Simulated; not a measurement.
Data:

SiO$_{2}$:
Space group P4₃2₁2 (No. 96); a = b = 5.031 Å, c = 7.014 Å, α = β = γ = 90.00°

```tsv
atom	site	symmetry	x	y	z
Si	4a	..2	0.2023	0.2023	0.0000
O	8b	1	0.3989	0.2603	0.1779
```

This is the PBEsol-relaxed structure.

Q: All from plane-wave PAW PBEsol, unless another level is named. Predict the Born charges (a third of the trace).

A: Si +3.34, O -1.67 e.

Q: Give the electronic dielectric constant ε∞ (DFPT).

A: 2.28 (xx = yy), 2.26 (zz).

Space group P4_32_12. The first step of the workflow began from a Materials Project structure, measured or hypothetical; the Crystallography Open Database files this formula in space group No. 96, but the cells were not matched. It is not the phase usual at ambient conditions (space group No. 92, 152, 154). Symmetry was held in the PBEsol relaxation; its stability against distortions is not shown here.

Potentials: the later of the program's two PAW sets.
